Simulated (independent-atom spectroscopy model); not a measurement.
**Electron-excited X-ray lines of TbFe₆Ge₆**

Material: TbFe₆Ge₆, density 8.275 g/cm³ (from a DFT-relaxed cell). Calculated thin-foil intensities (RBEB ionisation, xraylib yields and rates) for an ideal detector. Only a fixed set of main lines is modelled (Kα, Kβ; from Sc Lℓ, Lη, Lα, Lβ1-4,6,15, Lγ1-3; from Gd Mα and Mβ, which are rough), and Siegbahn partners within 80 eV are merged at their weighted mean. Lines under 0.5 % are left out.

Conditions: 80 keV beam, spectrum up to 40 keV.

```
energy (keV)  assignment  relative intensity
       0.615       Fe Lℓ                 8.1
       0.628       Fe Lη                 2.2
       0.704    Fe Lα1,2                75.8
       0.718      Fe Lβ1                21.6
       0.792    Fe Lβ3,4                 4.3
       1.037       Ge Lℓ                 4.9
       1.068       Ge Lη                 1.9
       1.188    Ge Lα1,2               100.0
       1.219      Ge Lβ1                42.2
       1.239    Tb Mα1,2                10.1
       1.272       Tb Mβ                 3.9
       1.291    Ge Lβ3,4                 5.5
       5.546       Tb Lℓ                0.56
       6.269    Tb Lα1,2                13.4
       6.400    Fe Kα1,2                86.7
       6.940      Tb Lβ4                 1.1
       6.977      Tb Lβ1                 5.8
       7.058    Fe Kβ1,3                11.7
       7.097      Tb Lβ3                 1.6
       7.367   Tb Lβ2,15                 2.3
       8.105      Tb Lγ1                 1.0
       8.413    Tb Lγ2,3                0.66
       9.876    Ge Kα1,2                66.3
      10.980    Ge Kβ1,3                 9.5
```
